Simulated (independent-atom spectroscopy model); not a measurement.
## X-ray fluorescence of K₂ZnH₄

Material: K₂ZnH₄, density 2.155 g/cm³ (from a DFT-relaxed cell). Calculated with the Sherman equation for a thick sample under monochromatic light: primary fluorescence only, ideal detector. Only a fixed set of main lines is modelled (Kα, Kβ; from Sc Lℓ, Lη, Lα, Lβ1-4,6,15, Lγ1-3; from Gd Mα and Mβ, which are rough), and Siegbahn partners within 80 eV are merged at their weighted mean. Lines under 1 keV or 0.3 % are left out.

Conditions: 59.54 keV photons, incidence 45°, take-off 45° from the surface.

```tsv
energy (keV)	assignment	relative intensity	depth (μm)
3.313	K Kα1,2	2.0	8.8
8.631	Zn Kα1,2	100.0	38
9.572	Zn Kβ1,3	18.2	51
```

The depth is the 1/e sampling depth of each line in this geometry.

No peak is listed for H: its lines are not excited, lie outside the range or fall under the cut.
